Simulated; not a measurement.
A starting guess for Sb₂TeO₂:

```xyz
5
Lattice="-1.9036 1.9036 5.9735 1.9036 -1.9036 5.9735 1.9036 1.9036 -5.9735" Properties=species:S:1:pos:R:3 pbc="T T T"
Sb     0.0000     0.0000     4.2268
Sb     0.0000     0.0000     7.7201
O      0.0000     1.9036     2.9867
O      1.9036     0.0000     2.9867
Te     0.0000     0.0000     0.0000
```

### Question
What pressure and largest force component does the unnamed program at the r²SCAN level (PAW) find here?

### Answer
5.3 GPa and 1.07 eV/Å.

### Question
Cell and atoms are relaxed under the start's symmetry. What changes?

### Answer
The volume grows by 8.0 % and the energy changes by -41 meV/atom; space group I4/mmm. Structure at the end of this first relaxation, on a 9×9×9 k-mesh:
```xyz
5
Lattice="-1.9358 1.9358 6.2357 1.9358 -1.9358 6.2357 1.9358 1.9358 -6.2357" Properties=species:S:1:pos:R:3 pbc="T T T"
Sb     0.0000     0.0000     4.3115
Sb     0.0000     0.0000     8.1599
O      0.0000     1.9358     3.1178
O      1.9358     0.0000     3.1178
Te     0.0000     0.0000     0.0000
```

A made-up cell: these elements were put on the sites of a structure type; neither database checked (COD, Materials Project) lists it. Its standing as an ambient phase is unchecked. The cell was relaxed with r²SCAN under the symmetry of its start; whether a distortion lowers the energy is not shown. Scalar-relativistic: spin–orbit coupling is off unless named, which matters more the heavier the elements.

Potentials: the earlier of the program's two PAW sets. The files were generated under PBE; for other functionals the program regenerates the frozen cores, and for LDA and PBEsol the local potential too.
